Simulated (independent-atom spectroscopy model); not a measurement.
# Photoelectron survey of SrNbO₃

Material: SrNbO₃, density 5.686 g/cm³ (from a DFT-relaxed cell). Peak areas are calculated for a homogeneous solid (computed cross sections, dipole angular factors, TPP-2M paths, tabulated binding energies of the elements, no chemical shifts). The TPP-2M gap parameter is set to 0, which shortens the paths if the solid is an insulator. Listed are full shells bound by more than 14 eV, with kinetic energy above 150 eV and area above 1 % of the strongest (a doublet is listed only if both partners pass the cuts on binding and kinetic energy, and then whole if its stronger partner passes 1 %); Auger lines and the 2s levels of N, O and F are left out, and shallow levels are bands in real solids.

Conditions: photon energy 1253.6 eV, 54.7° between source and analyser.

| binding energy (eV) | assignment | relative intensity |
| --- | --- | --- |
| 20.1 | Sr 4p3/2 | 7.8 |
| 21.6 | Sr 4p1/2 | 4.0 |
| 30.8 | Nb 4p3/2 | 11.5 |
| 32.6 | Nb 4p1/2 | 5.9 |
| 38.9 | Sr 4s | 4.2 |
| 56.4 | Nb 4s | 5.7 |
| 134.2 | Sr 3d5/2 | 50.6 |
| 136.0 | Sr 3d3/2 | 34.7 |
| 202.3 | Nb 3d5/2 | 76.6 |
| 205.0 | Nb 3d3/2 | 52.5 |
| 270.0 | Sr 3p3/2 | 56.3 |
| 280.3 | Sr 3p1/2 | 28.5 |
| 358.7 | Sr 3s | 21.5 |
| 360.6 | Nb 3p3/2 | 65.4 |
| 376.1 | Nb 3p1/2 | 32.6 |
| 466.6 | Nb 3s | 23.1 |
| 532.0 | O 1s | 100.0 |

**Question.** How do the shares of the listed intensity compare with the atomic fractions?

**Answer.** Nb: 47.0 % of the intensity, 20.0 % of the atoms; Sr: 35.7 % of the intensity, 20.0 % of the atoms; O: 17.2 % of the intensity, 60.0 % of the atoms. Subshell cross sections and mean free paths differ from peak to peak.
